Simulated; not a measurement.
CoTeO₄:
```xyz
24
Lattice="5.5785 0.0000 0.0000 0.0000 4.6605 0.0000 -1.3123 0.0000 10.2618" Properties=species:S:1:pos:R:3 pbc="T T T"
Co     0.0000     2.3303     0.0000
Co    -0.6561     0.0000     5.1309
Co     2.1331     2.3303     5.1309
Co     2.7893     0.0000     0.0000
Te     1.0665     0.0000     2.5655
Te     3.1997     4.6605     7.6963
Te     3.8558     2.3303     2.5654
Te     0.4104     2.3302     7.6964
O      0.4782     3.1832     6.0144
O      3.7880     1.4773     4.2474
O      3.1319     0.8529     9.3783
O      1.1343     3.8076     0.8835
O      3.9236     3.1832     0.8835
O      0.3426     1.4773     9.3783
O      0.9988     0.8529     4.2474
O      3.2674     3.8076     6.0144
O      2.5814     1.0156     1.8073
O      1.6848     3.6449     8.4545
O      2.3410     3.3459     3.3236
O      1.9252     1.3146     6.9382
O     -0.8640     1.0156     6.9382
O      5.1302     3.6449     3.3236
O      4.4741     3.3459     8.4545
O     -0.2079     1.3146     1.8073
```
The run is spin-polarised; directions of the spins, atom by atom: ↓ ↓ ↑ ↑ 0 0 0 0 0 0 0 0 0 0 0 0 0 0 0 0 0 0 0 0.

Relaxed with r²SCAN. Special points in fractions of this cell's reciprocal vectors: Γ (0.000, 0.000, 0.000); Z (0.000, 0.500, 0.000); D (0.000, 0.500, 0.500); B (0.000, 0.000, 0.500); A (-0.500, 0.000, 0.500); E (-0.500, 0.500, 0.500); C2 (-0.500, 0.500, 0.000); Y2 (-0.500, 0.000, 0.000).

Task: List the band energies nearest the valence-band maximum at these points for r²SCAN (plane waves, PAW).

Result: In eV from the valence-band maximum; about four levels below and three above (degenerate sets whole), none deeper than 8.9 eV; points with the same levels are listed once.

| k | below | above |
|---|---|---|
| Γ ↑ | -0.46 -0.37 -0.05 -0.01 | 0.34 1.27 1.82 |
| Z ↑ | -0.44 -0.44 -0.17 -0.17 | 1.59 1.59 1.88 1.88 |
| D ↑ | -0.58 -0.58 -0.18 -0.18 | 1.58 1.58 1.87 1.87 |
| B ↑ | -0.38 -0.38 0.00 0.00 | 0.79 0.79 1.83 1.83 |
| A ↑ | -0.51 -0.51 -0.06 -0.06 | 1.82 1.82 2.16 2.16 |
| E ↑ | -0.35 -0.35 -0.06 -0.06 | 1.84 1.84 2.30 2.30 |
| C2 ↑ | -0.34 -0.34 -0.05 -0.05 | 1.84 1.84 2.11 2.11 |
| Y2 ↑ | -0.65 -0.38 -0.12 -0.05 | 1.72 1.84 2.08 |

Space group P2_1/c. The workflow started from a Materials Project entry (that database holds measured and hypothetical structures alike); the Crystallography Open Database copy checked does not list it. Its standing as an ambient phase is unchecked. The r²SCAN relaxation kept the symmetry of its start, as lowered by the spin order; whether a distortion lowers the energy is not shown. The final state is antiferromagnetic, chosen from 3 collinear starts compared on coarse meshes (ties went to the first, and starts can fall back to one state), not a proven ground state. Other orbital occupations within this spin state were not tried. No Hubbard U is applied. Point labels and valley counts follow the cell and symmetry of the run, lower than the named group. Scalar-relativistic: spin–orbit coupling is off unless named, which matters more the heavier the elements.

Potentials: the later of the program's two PAW sets.
